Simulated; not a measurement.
# Notes on ScAlCS

```
Sc Al S C
1.0
     1.77473    3.07391    0.00000
    -1.77473    3.07391    0.00000
     0.00000   -2.04928   10.93034
Sc Al S C
2 2 2 2
Cartesian
  0.0000 0.0000 0.0000
  0.0000 2.0493 5.4652
  0.0000 4.0986 2.3781
  0.0000 0.0000 8.5522
  0.0000 0.0000 6.5490
  0.0000 4.0986 4.3813
  0.0000 2.0493 9.3398
  0.0000 2.0493 1.5906
```

Single point with r2SCAN, no spin polarisation. Cutoff 500 eV, PAW datasets, 8×8×8 Γ-centred k mesh, gaussian filling (width 0.0139 eV).

(1) Where is the largest force?

(2) Is the cell too large or too small?

(3) Metal or insulator?

Origin: a known structure type with other elements, at an estimated volume, so it need not be a known compound. Caveats: atoms or cell far from equilibrium.

## Answers

(1) The largest is on Al4 (and as large on other atoms): 6.63 eV/Å, components (0.00, 0.00, 6.63). It makes 180° with the line to a nearest neighbour, S5 at 2.00 Å, pointing away from it.

(2) The pressure is 12.1 GPa (compression positive), so with the atoms held at these fractions the cell would first expand; the forces are large, so a full relaxation may end otherwise. The principal stresses 2.3, 2.3, 31.7 GPa differ, so its shape would change too.

(3) It is a metal on this mesh, though the bands barely overlap, with about 0.65 states/eV a cell as the mean within 0.25 eV of the Fermi level, mostly Sc d (50 %) and C p (28 %).

Cost: the run behind this (8 atoms in its input) needed 2.2 min of wall time on one thread (processor not recorded). The program was a development build.
